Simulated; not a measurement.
MoP (P-6m2), relaxed with LDA (plane waves, PAW): a = b = 3.191 Å, c = 3.157 Å, α = β = 90.00°, γ = 120.00°.

| Item | Result |
|---|---|
| ΔH_f (eV/atom) | -0.78 |
| B₀ by P(V) fit (GPa) | 241 |

Task: The same phase is relaxed and computed with PBE in the same code. What are the cell and these values now?

Result: a = b = 3.2415 Å, c = 3.1941 Å, α = β = 90.00°, γ = 120.00°.

ΔH_f (eV/atom): -0.69
B₀ by P(V) fit (GPa): 215

All cells were relaxed under the symmetry of their starts (and spin orders); stability against distortions was not tested throughout. Rows with no word on spin ran without spin polarisation. Spin–orbit coupling is left out wherever it is not named.

Potentials: the earlier of the program's two PAW sets. The files were generated under PBE; for other functionals the program regenerates the frozen cores, and for LDA and PBEsol the local potential too.

The program is a plane-wave DFT code.

Formation energies count from the lowest solids of the elements computed at the same level, not from gases.
